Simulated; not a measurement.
Crystals of one structure type (rock salt) and one family of elements, relaxed and computed with DFT-PBEsol with PAW potentials.

```tsv
crystal	V (Å³/atom)	K_Hill (GPa)
CaO	13.54	116
SrO	16.80	93.8
BaO	20.68	77.8
CaS	22.34	?
CaSe	25.26	52.1
BaS	31.73	46.5
BaTe	41.81	32.1
```

Task: Fit a straight line to ln K against ln V and predict the withheld value.

Result: Least squares on the 6 shown rows: ln K = -1.15 × ln V + (7.770), with a scatter of 5 %. For CaS this gives 66.5. The run itself gave 61.6, below the line by more than the scatter.

All cells were relaxed under the symmetry of their starts (and spin orders); stability against distortions was not tested throughout. Spin–orbit coupling is left out wherever it is not named.

Potentials: the later of the program's two PAW sets.
